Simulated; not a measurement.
# CeIn3: energy against volume and a worked fit

```yaml
crystal:
  lattice:
    - [4.69074, 0.00000, 0.00000]
    - [0.00000, 4.69074, 0.00000]
    - [0.00000, 0.00000, 4.69074]
  atoms:
    - { symbol: Ce, position: [0.00000, 0.00000, 0.00000] }
    - { symbol: In, position: [0.50000, 0.50000, 0.00000] }
    - { symbol: In, position: [0.50000, 0.00000, 0.50000] }
    - { symbol: In, position: [0.00000, 0.50000, 0.50000] }
```

The cell was scaled at fixed shape and fractions and run with an electronic-structure code, built-in PAW, cutoff 420 eV; PBEsol, k mesh 6 × 6 × 6 on the cell of 4 atoms, fermi-dirac occupations of 0.05 eV, collinear spin, ferromagnetic start, no spin-orbit coupling. The potentials were made for PBE. Energies are those that the program minimises, any entropy of the smearing included. For a metal such a mesh isn't converged to the digits shown. The magnetic state is the one that the start led to, which needn't be the lowest. Plain semilocal runs treat an open f shell poorly.

| V (Å³/atom) | energy over the lowest row (meV/atom) |
| --- | --- |
| 24.2545 | 1.77 |
| 24.7705 | 0.00 |
| 25.2866 | 2.45 |
| 25.8026 | ? |
| 26.3187 | 18.07 |
| 26.8347 | 30.39 |
| 27.3508 | 45.24 |

Question: Fit the third-order Birch-Murnaghan form, give V0, B0 and B′, and predict the energy left open.

Answer: With y = (V0/V)^(2/3), E = E0 + (9 V0 B0/16) [(y - 1)³ B′ + (y - 1)² (6 - 4y)]. Least squares through the rows shown give V0 = 24.7182 Å³/atom, E0 = -0.02 meV, B0 = 63.58 GPa (1 eV/Å³ = 160.218 GPa) and B′ = 5.12, with a largest miss of 0.01 meV. At V = 25.8026 the form with these constants gives 8.63 meV; the run gave 8.62 meV an atom.

The PBEsol equation of state behind this (4 atoms in its input) took 57 s of wall time on 2 threads of Arm Neoverse V2. The host was shared, so the time is rough. The program was a development build.
